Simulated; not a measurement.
Task: Each is relaxed and computed with plane-wave PAW PBEsol. Which is the only metal?
A. ReC, rock salt
B. SiC3, P-4m2 (C on 1a, C on 2g, Si on 1c)
C. SiCO4, I-4 (Si on 2a, C on 2c, O on 8g)
D. B4C, R-3m (B on 18h, B on 18h, C on 6c, C on 3b)

Result: A, ReC, rock salt. ReC: metal; SiCO4: gap 6.96 eV (indirect); B4C: gap 1.46 eV (indirect); SiC3: gap 1.15 eV (indirect). Typed or built starts, not in the databases checked: ReC, rock salt; SiCO4, I-4 (Si on 2a, C on 2c, O on 8g); SiC3, P-4m2 (C on 1a, C on 2g, Si on 1c). Standing as an ambient phase not checked: B4C, R-3m (B on 18h, B on 18h, C on 6c, C on 3b). Unstable at this level: ReC, rock salt. All cells were relaxed under the symmetry of their starts (and spin orders); stability against distortions was not tested throughout. Rows with no word on spin ran without spin polarisation. Spin–orbit coupling is left out wherever it is not named.

Potentials: the earlier of the program's two PAW sets. The files were generated under PBE; for other functionals the program regenerates the frozen cores, and for LDA and PBEsol the local potential too.
